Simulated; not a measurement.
A decomposition energy, worked out: TiSi6

Theory: DFT PBE, scalar-relativistic, plane waves, PAW. All cells share a 420 eV cutoff and Γ-centred k meshes spaced at most about 0.3 Å⁻¹ (about 0.25 or finer for metals, 2π included). No spin polarisation.

Formation energies are uncorrected and refer to the elements' standard structures at the same level.

All energies are static (0 K, no zero-point motion).

A trial structure of TiSi6 (reached from: LiC6 type (P6/mmm); relaxed: space group P6/mmm (No. 191), a = 7.236 Å, c = 2.668 Å) has a formation energy of 0.142 eV/atom. It holds Si–Si nets (shortest 2.37 Å). At its composition the lowest mixture among the elements and 6 reference phases computed alike (others may be missing) consists of these:

| phase | source | ΔE_f (eV/atom) |
| --- | --- | --- |
| Si (solid) | element | -0.001 |
| TiSi2 (Cmcm) | Materials Project | -0.566 |

The lowest database cell of Si (-0.001) lies slightly below the reference, hence the non-zero entry.

Question: Write the balanced decomposition and find its energy per atom, per formula unit and per mole of formula units.

Answer: Balancing Ti and Si gives TiSi6 → 4 Si + TiSi2. The left side holds 7 atoms, and the products take 4/7 (Si) and 3/7 (TiSi2) of them. The mixture therefore lies at 4/7 × (-0.001) + 3/7 × (-0.566) = -0.243 eV/atom. The reaction energy is -0.243 − (0.142) = -0.385 eV/atom. Times 7 atoms that is -2.695 eV per TiSi6, and times 96.485 it is -260 kJ per mole of TiSi6. Decomposition is downhill, so the trial structure is unstable against this mixture.
